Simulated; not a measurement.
# YbC, relaxed from a wurtzite start to space group P6_3/mmc (read at 0.02 Å)

Method: PBE, scalar-relativistic; collinear spin; PAW, 420 eV, 10×10×6 k-mesh, Gaussian smearing of 0.05 eV. The datasets are the program's generated set soft_2.

```
Yb C
1.0
     4.13932    0.00000    0.00000
    -2.06966    3.58476    0.00000
     0.00000    0.00000    4.89025
Yb C
2 2
Direct
  0.66667 0.33333 0.06260
  0.33333 0.66667 0.56260
  0.66667 0.33333 0.56260
  0.33333 0.66667 0.06260
```

The structure was built from a prototype; whether the compound forms in it isn't claimed.

Magnetic state: ferromagnetic, site spin moments Yb -0.36; C -0.35 μB.

The run above is the reference. The same cell was run again with other input settings; several of them aren't fit for production, so the rows show the settings' effect and aren't properties of the material.

| keys changed | outcome | ΔE (meV/atom) | P (GPa) | gap on the mesh (eV) | cell moment (μB) | largest force component (eV/Å) | SCF iterations | rough core-seconds | new warnings |
| --- | --- | --- | --- | --- | --- | --- | --- | --- | --- |
| none (reference) | converged | 0.0 | 0.0 | metal | -1.73 | 0.000 | – | – | – |
| scf.mixing.algorithm: "broyden"; scf.mixing.beta: 0.05; scf.mixing.ndim: 4; scf.initial_density.chi_scale: 0.1 | converged | 0.0 | 0.0 | metal | 1.73 | 0.000 | 60 | 150 | given moment on shells |
| scf.occupations.method: "gaussian" → "cold"; hamiltonian.pseudopotentials: {"kind": "paw", "source": "jth"} | converged | – | 3.0 | metal | -1.75 | 0.000 | 22 | 50 | cutoff below recommended; radial quadrature taken |
| basis.ecutwfc: 420 → "700 eV"; scf.n_extra_bands: 16 | converged | -1.8 | 0.0 | metal | -1.73 | 0.000 | 15 | 100 | given moment on shells |
| scf.occupations.width: 0.05 → null; scf.occupations.method: "gaussian" → "tetrahedron_uncorrected"; scf.mixing.algorithm: "msr1"; scf.mixing.beta: 0.9 | converged | 13.9 | 0.1 | metal | 0.00 | 0.000 | 36 | 80 | band table not solved further; seeded moment not kept |
| hamiltonian.dispersion: "d4"; hamiltonian.hubbard: {"sites": [{"species": "Yb", "l": "f", "u_eff": 6.0}], "double_counting": "fll"} | converged | – | -2.8 | metal | -1.97 | 0.000 | 31 | 210 | filled band counts differ across k points |
| scf.eigensolver.kind: "davidson"; basis.precision: "f64"; scf.convergence.dr2_threshold: 1e-09 | converged | 0.0 | 0.0 | metal | -1.73 | 0.000 | 18 | 40 | given moment on shells; stress scf threshold loose |

ΔE is the energy with the smearing extrapolated to zero. It is left out where the change alters the Hamiltonian or the spin treatment. The varied runs start from atomic densities (corrected by the program's trained start where that serves), with the default search for lower states unless a row changes it, while the reference went on from a saved state, so a magnet may end in another state whatever the setting.

Problem. What happens with these changes: hamiltonian.hubbard: {"sites": [{"species": "Yb", "l": "f", "u_eff": 5.0}], "double_counting": "fll"}; hamiltonian.xc: "pbe" → "rpbe"?

Solution. outcome converged, P (GPa) 2.7, gap on the mesh (eV) metal, cell moment (μB) -2.04, largest force component (eV/Å) 0.000, SCF iterations 32, rough core-seconds 220, new warnings filled band counts differ across k points.

Other pseudopotential files need their own cutoff; where it is too low, pressure and moments show the cutoff and not the files.

The pair part of a dispersion correction pulls inward (a three-body part mostly pushes out), and in metals and ionic crystals with large ions it often overbinds.

Of the reference: Without a U the 4f levels of Yb lie too near the Fermi level, so their share of the states there, and what hangs on it, is overstated. These numbers lack spin–orbit coupling. The run wasn't fully tested for a lower electronic state. Site moments are of spin, integrated over atomic spheres.

Hardware used for the timed runs behind this: 2 threads of Arm Neoverse V1. The hosts were shared with other jobs. The program was a development build.
